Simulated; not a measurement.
NiO (nearly rock salt), relaxed with PBE (plane waves, PAW): a = b = 2.9715 Å, c = 7.2311 Å, α = β = 90.00°, γ = 120.00°.

| Quantity | Value |
|---|---|
| gap (eV) | 0.94 |
| ΔH_f (eV/atom) | -0.61 |
| B₀ by P(V) fit (GPa) | 193 |
| electron conductivity mass (mₑ) | 0.95 |
| spin order and moments (μB) | antiferromagnetic; net 0.00 per atom; largest site about 1.3 |

Question: The same phase is relaxed and computed with PBEsol in the same code. What are the cell and these values now?

Answer: a = 2.924 Å, b = 2.924 Å, c = 7.089 Å, α = 90.00°, β = 90.00°, γ = 120.00°.

* **gap (eV)**: 0.73
* **ΔH_f (eV/atom)**: -0.60
* **B₀ by P(V) fit (GPa)**: 222
* **electron conductivity mass (mₑ)**: 0.90
* **spin order and moments (μB)**: antiferromagnetic; net 0.00 per atom; largest site about 1.2

Spin orders computed, not proven ground states: NiO, nearly rock salt with PBE antiferromagnetic; NiO, nearly rock salt with PBEsol antiferromagnetic. All cells were relaxed under the symmetry of their starts (and spin orders); stability against distortions was not tested throughout. No Hubbard U is applied.

Potentials: the earlier of the program's two PAW sets. The files were generated under PBE; for other functionals the program regenerates the frozen cores, and for LDA and PBEsol the local potential too.

The program is a plane-wave DFT code.

Formation energies count from the lowest solids of the elements computed at the same level, not from gases.
